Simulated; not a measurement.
An unnamed-code run. Input:

Unnamed-code input:
```yaml
crystal:
  lattice:
    - [-1.6049318157, 1.6049318157, 1.6049318157]
    - [1.6049318157, -1.6049318157, 1.6049318157]
    - [1.6049318157, 1.6049318157, -1.6049318157]
  atoms:
    - { symbol: Ti, position: [0.0, 0.0, 0.0] }
kpoints:
  mp_grid: { grid: [18, 18, 18] }
  band_path:
    path:
      - [[0.0, 0.0, 0.0], [0.5, -0.5, 0.5], [0.0, 0.0, 0.5], [0.0, 0.0, 0.0], [0.25, 0.25, 0.25], [0.5, -0.5, 0.5]]  # Γ-H-N-Γ-P-H
      - [[0.25, 0.25, 0.25], [0.0, 0.0, 0.5]]  # P-N
    npoints: 18
basis: { xc_grid: 2 }
hamiltonian:
  xc: pbesol
  pseudopotentials: { paw: { folder: ./paw }, kind: paw }
scf:
  n_extra_bands: 8
  convergence: { dr2_threshold: 0.0000000001 }
  occupations: { method: gaussian, width: 0.1 }
checkpoint: { write: metal.run }
output:
  forces: true
  stress: true
  eigenvalues: true
  cutoff_correction: 700 eV
  dos:
    e_range: [-15.0, 12.0]
    de: 0.05
    nscf_kmesh: { grid: [27, 27, 27] }
    projected: { site_lists: { cell: [Ti] } }
```

Output (shortened):

```
Pseudopotentials: kind: paw
Pseudopotential: Ti, paw, valence charge 12
Functional definition: PBEsol
Crystal: 1 atoms, lattice volume = 16.536 Å³
Basis set: ecut = 420 eV, 321 PW (Γ), exchange–correlation on 40×40×40 points (8 copies of the dense FFT grid, shifted against one another)
Bands: 14, of which v1, the nominal top of the filled ones, is band 6 counted from 1 (5 counted from 0)
Symmetry: 48 space group operations
Space group: Im-3m (ITA 229), of the structure as read, at distance tolerance 2.5e-5 Å
k-points: 195 of 5832
PAW frozen core: Ti, regenerated for the run's functional, and the local potential with it
Initial density: superposition of atomic densities (chi_scale 0.1, normalization cell)
Initial wavefunctions: pseudopotential atomic-orbital guess
Eigensolver: davidson
Functional: x = pbesol(κ = 0.804, μ = 0.12345679012345678), c = pbesol(β = 0.046)
SCF iter   1: F=—  HF=-2474.002482 eV  |F-HF|=—  |Δ(HF+E_count)|=         —  Δρ=5.88e-2  dr2=6.04e-1  ethr=3.10e-3  ⟨swp⟩=4.7  Hψ=12607  notcnv=0
all-band conjugate gradients solve this SCF's bands
preconditioner: auto → none
SCF iter   2: F=—  HF=-2473.818466 eV  |F-HF|=—  |Δ(HF+E_count)|=   1.84e-1  Δρ=1.81e-2  dr2=3.66e-2  ethr=3.10e-3  ⟨swp⟩=3.0  Hψ=6484  notcnv=0  defer=460
SCF iter   3: F=—  HF=-2473.802537 eV  |F-HF|=—  |Δ(HF+E_count)|=   1.59e-2  Δρ=3.52e-3  dr2=1.32e-3  ethr=3.05e-4  ⟨swp⟩=2.5  Hψ=4350  notcnv=0  defer=460
SCF iter   4: F=—  HF=-2473.801713 eV  |F-HF|=—  |Δ(HF+E_count)|=   8.25e-4  Δρ=6.17e-4  dr2=4.90e-5  ethr=1.10e-5  ⟨swp⟩=2.0  Hψ=3488  notcnv=0  defer=460
SCF iter   5: F=—  HF=-2473.801705 eV  |F-HF|=—  |Δ(HF+E_count)|=   7.67e-6  Δρ=1.18e-4  dr2=2.26e-6  ethr=4.09e-7  ⟨swp⟩=2.7  Hψ=3364  notcnv=0  defer=460
SCF iter   6: F=—  HF=-2473.801706 eV  |F-HF|=—  |Δ(HF+E_count)|=   8.67e-7  Δρ=7.30e-6  dr2=9.02e-9  ethr=1.88e-8  ⟨swp⟩=2.6  Hψ=3291  notcnv=0  defer=460
SCF iter   7: F=—  HF=-2473.801707 eV  |F-HF|=—  |Δ(HF+E_count)|=   4.97e-7  Δρ=7.29e-7  dr2=8.88e-11  ethr=1.00e-12  ⟨swp⟩=6.1  Hψ=12210  notcnv=0
SCF iter   8: F=-2473.801707 eV  HF=-2473.801707 eV  |F-HF|=0.00e0  |Δ(HF+E_count)|=  3.64e-11  Δρ=4.01e-8  dr2=2.73e-13  ethr=1.00e-12  ⟨swp⟩=1.6  Hψ=7101  notcnv=0
SCF 1 converged in 8 iterations: F = -2473.801707 eV  dr2 = 2.73e-13
NSCF: frozen V_eff on 110 k-points
NSCF: frozen V_eff on 560 k-points
SCF converged after 8 iterations
Free energy (F): -2473.801707 eV
Harris-Foulkes:  -2473.801707 eV  (|F-HF|=0.00e0)
Internal energy: -2473.790750 eV  (E = F + TS)
E sigma→0 (E₀):  -2473.796228 eV
Entropy (-TS):   -0.010956 eV (-10.956 meV/atom)
Estimated correction to a cutoff of 700 eV: -0.001831 eV
Fermi energy:    13.676840 eV
--- Per-component energies (eV) ---
  E_band       = -148.089234
  E_kinetic    = 282.436193
  E_local      = -846.896808  (includes V_loc(G=0)·N_el)
  E_nonlocal   = 62.286485
  E_hartree    = 336.784537
  E_xc         = -115.467515
  E_vxc        = -145.280917  (∫ρ·V_xc dr)
  E_paw        = -1017.613560  (= ΣΔE_a)
  E_vpaw       = -174.203204  (= ΣTr[D̂ρ^β])
  E_aug_tail   = -0.000077  (compensation charges beyond the density's cutoff)
  E_ewald      = -1175.459390
  E_core_change = 0.139385  (= ΣΔE_core)
  E_smearing   = -0.010956  (= −TS)
  E_closure    =  0.000000  (closes the sum)
  Σ components = -2473.801707   (vs F -2473.801707, Δ=0.00e0)
  [band-id]    e_kinetic+e_local+e_nonlocal+2·e_hartree+e_vxc+e_vpaw+e_augmentation_tail = -148.089253   (vs E_band -148.089234, Δ=-1.88e-5)
--- Forces (eV/Å), atoms counted from 1 ---
  atom   1  Ti     0.00000000     0.00000000     0.00000000
  max |Σ_I F_I| component: 0.0 eV/Å
--- Stress (GPa, compression-positive) ---
       -0.000174       0.000000       0.000000
        0.000000      -0.000174       0.000000
        0.000000       0.000000      -0.000174
  P = ⅓ Tr σ = -0.0002 GPa (-0.002 kbar)
  The stress holds the Pulay correction. Without it, at fixed plane waves, as pw.x and ABINIT print it: P = -0.0375 GPa
  The stress includes an estimate of the error left by incomplete SCF convergence (largest component 0.0000 GPa).
--- Band table (eV; the first three rows and the last of 195) ---
  k-point 0: bands = ["-42.4776", "-18.3848", "-18.3848", "-18.3848", "7.6556", "14.7097", "14.7097", "14.7097", "16.5987", "16.5987", "31.4838", "31.4838", "31.4838", "37.7062"]
  k-point 1: bands = ["-42.4727", "-18.4101", "-18.3925", "-18.3849", "7.7663", "14.6572", "14.6959", "14.7927", "16.5356", "16.6018", "31.3394", "31.4805", "31.5941", "37.2782"]
  k-point 2: bands = ["-42.4586", "-18.4828", "-18.4146", "-18.3855", "8.0899", "14.5093", "14.6351", "15.0369", "16.3915", "16.6131", "30.8671", "31.3826", "31.9037", "36.6209"]
  k-point 194: bands = ["-42.1986", "-18.9321", "-18.9321", "-18.9321", "11.3988", "11.3988", "17.8786", "17.8786", "17.8786", "22.4304", "22.4304", "22.4304", "29.1342", "29.1342"]
  band table: 14 of 14 bands, residual norms ≤ 1.0e-3 eV
```

Cost: about 5 core-seconds (a rough figure) on shared cores.

This is a known high-temperature phase of the composition, computed here at zero pressure and temperature. The cell was relaxed with PBEsol under the symmetry of its start. At this level the phase is dynamically unstable (imaginary phonons). The run is not spin-polarised.

Potentials: the earlier of the program's two PAW sets. The files were generated under PBE; for other functionals the program regenerates the frozen cores, and for LDA and PBEsol the local potential too.

The unnamed code is a plane-wave DFT program.
